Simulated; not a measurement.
Data:

AlRu$_{3}$N:
```yaml
crystal:
  lattice:
    - [3.99766, 0.00000, 0.00000]
    - [0.00000, 3.99766, 0.00000]
    - [0.00000, 0.00000, 3.99766]
  atoms:
    - { symbol: Al, position: [0.00000, 0.00000, 0.00000] }
    - { symbol: Ru, position: [0.00000, 0.50000, 0.50000] }
    - { symbol: Ru, position: [0.50000, 0.00000, 0.50000] }
    - { symbol: Ru, position: [0.50000, 0.50000, 0.00000] }
    - { symbol: N, position: [0.50000, 0.50000, 0.50000] }
```

This is the PBE-relaxed structure.

Problem. All from the unnamed program at the PBE level (PAW), unless another level is named. Predict the electronic character.

Solution. metallic (no gap).

Problem. What about the formation energy from the elements (no fitted shifts)?

Solution. -76 meV/atom.

Problem. Predict the density of states at the Fermi level.

Solution. 0.50 states/eV per atom (mean over ±0.08 eV).

Problem. What about the gap with spin–orbit coupling?

Solution. none (metallic).

Space group Pm-3m (anti-perovskite). The start of the workflow was typed in or built on a structure type; neither database checked (COD, Materials Project) lists it. Whether it is the stable phase at ambient conditions was not checked. The cell was relaxed with PBE under the symmetry of its start; whether a distortion lowers the energy is not shown. The workflow began spin-polarised and lost its moments. The volume moved by 18 % from the start of the relaxation. The references are the lowest solids computed at this level, not always the standard phases (solids in place of the gases). Spin–orbit coupling is left out wherever it is not named.

Potentials: the earlier of the program's two PAW sets.
